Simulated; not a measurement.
ScTi₃C:
```
ScTi3C
1.0
    4.30866     0.00000     0.00000
    0.00000     4.30866     0.00000
    0.00000     0.00000     4.30866
Sc Ti C
1 3 1
Cartesian
  0.00000   0.00000   0.00000
  0.00000   2.15433   2.15433
  2.15433   0.00000   2.15433
  2.15433   2.15433   0.00000
  2.15433   2.15433   2.15433
```

This is the r²SCAN-relaxed structure.

### Question
All from r²SCAN (plane waves, PAW), unless another level is named. Give the electronic character.

### Answer
metallic (no gap).

### Question
Next, the density of states at the Fermi level?

### Answer
1.5 states/eV per atom (mean over ±0.08 eV).

### Question
And the formation energy from the elements (no fitted shifts)?

### Answer
-267 meV/atom.

Space group Pm-3m (anti-perovskite). The start of the workflow was typed in or built on a structure type; neither database checked (COD, Materials Project) lists it. Whether it is the stable phase at ambient conditions was not checked. Symmetry was held in the r²SCAN relaxation; whether a distortion lowers the energy is not shown. The run is not spin-polarised. The references are the lowest solids computed at this level, not always the standard phases.

Potentials: the earlier of the program's two PAW sets. The files were generated under PBE; for other functionals the program regenerates the frozen cores, and for LDA and PBEsol the local potential too.
